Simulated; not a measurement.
SiBW in space group Cmcm (No. 63; Si on 4c, B on 4c, W on 4c), plane-wave PAW r²SCAN, all energies at zero smearing, with the estimated change up to a 700 eV cutoff added, with one set of potentials and settings (totals compare only within such a set). Cell of 6 atoms (2 Si, 2 B, 2 W): -22388.314 eV.

```json
[
 {"element": "Si", "reference phase": "Fd-3m, 2 atoms in the cell", "E (eV/atom)": "-639.0665"},
 {"element": "B", "reference phase": "R-3m, 12 atoms in the cell", "E (eV/atom)": "-156.5545"},
 {"element": "W", "reference phase": "Im-3m, 1 atoms in the cell", "E (eV/atom)": "-10398.2538"}
]
```

Formation energy per atom, worked out: (-22388.314 − 2×(-639.0665) − 2×(-156.5545) − 2×(-10398.2538))/6 = -0.094 eV/atom (-9 kJ per mol of atoms), at 0 K, without zero-point energy or fitted corrections.

The start of the workflow was typed in or built on a structure type; neither database checked (COD, Materials Project) lists it. Its standing as an ambient phase is unchecked. The cell was relaxed with r²SCAN under the symmetry of its start; its stability against distortions is not shown here. No spin polarisation was allowed. The references are the lowest solids computed at this level, not always the standard phases. Spin–orbit coupling is left out wherever it is not named.

Potentials: the earlier of the program's two PAW sets. The files were generated under PBE; for other functionals the program regenerates the frozen cores, and for LDA and PBEsol the local potential too.
